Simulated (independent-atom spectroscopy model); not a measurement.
Sm₂MgS₄: microprobe k-ratios

Material: Sm₂MgS₄, density 4.065 g/cm³ (from a DFT-relaxed cell). k-ratios are calculated against notional pure-element standards by Monte Carlo with 8000 tracks; absorption is included, secondary fluorescence is not, and H to Be give no line.

Input settings:

```yaml
task: "epma"
elements: ["Sm", "Mg", "S"]
counts: [2, 1, 4]
density: 4.065   # g/cm^3
beam_energy: 15.0   # keV
take_off_angle: 40   # deg
```

Beam 15 keV at normal incidence, take-off angle 40°.

```csv
line,mass share (%),k-ratio,k / mass fraction,escaping fraction,mean depth (nm)
Sm Lα,66.3,0.578,0.87,0.95,330
Mg Kα,5.4,0.0286,0.53,0.38,440
S Kα,28.3,0.241,0.85,0.68,420
```

Run: 0.49 s of CPU time on 1 thread of Intel(R) Xeon(R) Processor @ 2.60GHz (shared host), peak memory 0.87 GiB. The time includes the standards where they had not yet been cached.
